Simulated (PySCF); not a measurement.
**What different calculations give for InO (SMILES [O]=[In], multiplicity 2)**

**Molecular properties.** Dipole moment: 4.26 D (B3LYP/def2-TZVPD, PySCF) [1]. Dipole moment: 4.31 D (B3LYP/def2-TZVPD, PySCF) [2]. Dipole moment: 4.54 D (M06-2X/def2-TZVPD, PySCF) [2]. Dipole moment: 4.25 D (PBE/def2-TZVPD, PySCF) [1]. Dipole moment: 4.14 D (r2SCAN/def2-TZVPD, PySCF) [1]. Mean static polarisability: 55.0 bohr³ (B3LYP/def2-TZVPD, PySCF) [1]. Mean static polarisability: 59.5 bohr³ (B3LYP/def2-TZVPD, PySCF) [2]. Mean static polarisability: 51.7 bohr³ (M06-2X/def2-TZVPD, PySCF) [2]. Mean static polarisability: 50.0 bohr³ (PBE/def2-TZVPD, PySCF) [1]. Mean static polarisability: 53.3 bohr³ (r2SCAN/def2-TZVPD, PySCF) [1].

[1] gas phase, geometry PBE0-D3(BJ)/def2-TZVP. [2] gas phase, geometry B3LYP-D3(BJ)/def2-TZVP.

Levels differ between rows, so values are not all on one footing.
